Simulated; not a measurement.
Structure relaxation, TiCo

The start is a database structure of TiCo (Materials Project). The cell and all atomic positions are relaxed at zero pressure with PBE (plane waves to 420 eV, PAW, scalar-relativistic). The first steps use a coarse 11×11×11 k-mesh.

Input geometry:
```
TiCo
1.0
    2.98611     0.00000     0.00000
    0.00000     2.98611     0.00000
    0.00000     0.00000     2.98611
Ti Co
1 1
Direct
  0.00000   0.00000   0.00000
  0.50000   0.50000   0.50000
```
Spin-polarised start, with parallel moments on Co.

```yaml
outcome: The space group stays Pm-3m (No. 221) (the run could not lower it); the end is CsCl type, with 2 atoms in the primitive magnetic cell
energy_released: under 0.01 eV/atom
Shortest distances (start → end): "The closest pairs of elements (up to four, under 3.6 Å), start → end: Co–Ti 2.59 → 2.59 Å; Ti–Ti 2.99 → 2.99 Å; Co–Co 2.99 → 2.99 Å"
band_gap_at_the_end: no gap (metallic)
moments_at_the_end: net 0.44 μB/atom, ferromagnetic
optimiser_moves: 1
```

Final values are on a 16×16×16 k-mesh of the relaxed cell. Spin state reached: ferromagnetic (net 0.44 μB/atom), from parallel starting moments; other spin orders were not run from this start.

The run could not lose the symmetry of its start.

All atoms sit on sites fixed by symmetry, so only the cell could relax.
